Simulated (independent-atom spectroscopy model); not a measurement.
# Electron backscattering and penetration of Ca₂MgWO₆

Material: Ca₂MgWO₆, density 5.29 g/cm³ (from a DFT-relaxed cell). Monte Carlo simulation with 6000 electron tracks, free-atom Dirac elastic cross sections and the Joy-Luo stopping power; no straggling, secondaries or channelling.

Beam tilt 45° from the normal.

| beam (keV) | backscatter coefficient | mean exit energy / beam energy | depth holding 99 % of tracks (nm) | median deposition depth (nm) | radius holding 90 % of exits (nm) |
| --- | --- | --- | --- | --- | --- |
| 3 | 0.36 | 0.70 | 80 | 22 | 47 |
| 5 | 0.38 | 0.71 | 180 | 48 | 100 |
| 7 | 0.40 | 0.72 | 300 | 80 | 180 |

Run: 0.51 s of CPU time on 1 thread of Intel(R) Xeon(R) Processor @ 2.60GHz (shared host), peak memory 0.87 GiB.
